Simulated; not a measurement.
**Pressure against volume in Hf2B**

The cell was found from a proposed guess, not taken from experiment.

The calculation used an electronic-structure code, DFT PBE, scalar-relativistic, plane waves, PAW. Plane waves to 420 eV, a 12×12×4 mesh through Γ for the 6-atom cell and 0.10 eV Gaussian smearing; no spin polarisation.

```cif
data_structure
_symmetry_space_group_name_H-M 'P-3m1'
_symmetry_Int_Tables_number 164
_cell_length_a 3.1700
_cell_length_b 3.1700
_cell_length_c 11.3330
_cell_angle_alpha 90.000
_cell_angle_beta 90.000
_cell_angle_gamma 120.000
_cell_volume 98.63
loop_
_atom_site_label
_atom_site_type_symbol
_atom_site_symmetry_multiplicity
_atom_site_Wyckoff_symbol
_atom_site_fract_x
_atom_site_fract_y
_atom_site_fract_z
_atom_site_occupancy
Hf1 Hf 2 c 0.00000 0.00000 0.15110 1
Hf2 Hf 2 d 0.33333 0.66667 0.38870 1
B1 B 2 d 0.33333 0.66667 0.99946 1
```

The cell was set to several volumes, with shape and atoms relaxed at each where symmetry leaves them free. Pressure is positive in compression, and energies count from the lowest row. No row has a gap on its mesh.

```
row  V (Å³/atom)  P (GPa)  ΔE (meV/atom)
  1       14.465    21.10          118.3
  2       14.958    14.75           63.5
  3       15.451        ?              ?
  4       15.945     4.29            6.4
  5       16.438     0.00            0.0
  6       16.931    -3.78            6.0
  7       17.424    -7.04           22.7
  8       18.081   -10.70           59.4
```

Problem. Find B = −V·ΔP/ΔV from rows 4 and 6 and from rows 1 and 2, and from the two its slope B′ and its value B0 at zero pressure.

Solution. Rows 4 and 6 give −(15.945 + 16.931)/2 × (-3.78 − (4.29))/(16.931 − 15.945) = 134.5 GPa at a mean pressure of 0.26 GPa. Rows 1 and 2 give −(14.465 + 14.958)/2 × (14.75 − (21.10))/(14.958 − 14.465) = 189.5 GPa at a mean pressure of 17.93 GPa. So B′ = (189.5 − 134.5)/(17.93 − (0.26)) = 3.11 and B0 = 134.5 − 3.11 × (0.26) = 133.7 GPa. A third-order Birch–Murnaghan fit to all the energies gives B0 = 133.1 GPa and B′ = 3.4.

Problem. Estimate the pressure and energy of row 3.

Solution. From row 5, V0 = 16.438 × (1 + (0.00)/133.7) = 16.438 Å³/atom. Murnaghan's form P = (B0/B′)·[(V0/V)^B′ − 1] gives (133.7/3.11) × [(16.438/15.451)^3.11 − 1] = 9.13 GPa; the computed pressure is 9.17 GPa, so the estimate is off by -0.04 GPa. The work of compression from row 4, with the mean of the two pressures, gives ΔE = 6.4 + (9.13 + 4.29)/2 × (15.945 − 15.451)/160.2 × 1000 = 27.1 meV/atom (1 eV/Å³ = 160.2 GPa); the computed value is 26.9 meV/atom.

Spin–orbit coupling, which can matter for Hf, is left out. All volumes keep the k mesh of the relaxed cell. A later test with randomly moved atoms came back to the same energy, though modes that don't fit the test's cell weren't probed.

Wall time of the runs with 6 atoms in the input, where recorded: PBE cell relaxation (2 runs), 24 s to 1.9 min each; PBE fixed-volume relaxation (7 runs), 97 s to 2.3 min each. They ran on one thread of Intel Xeon Platinum 8259CL (Skylake/Cascade Lake). Launch command: `dft run input.yaml --threads 1 --pin off --max-ram 2560MiB --backend cpu --events-out ev --progress --plain --runs-dir out`. The times give a sense of scale, and aren't a controlled comparison. The hosts were shared with other jobs. The program was a development build.
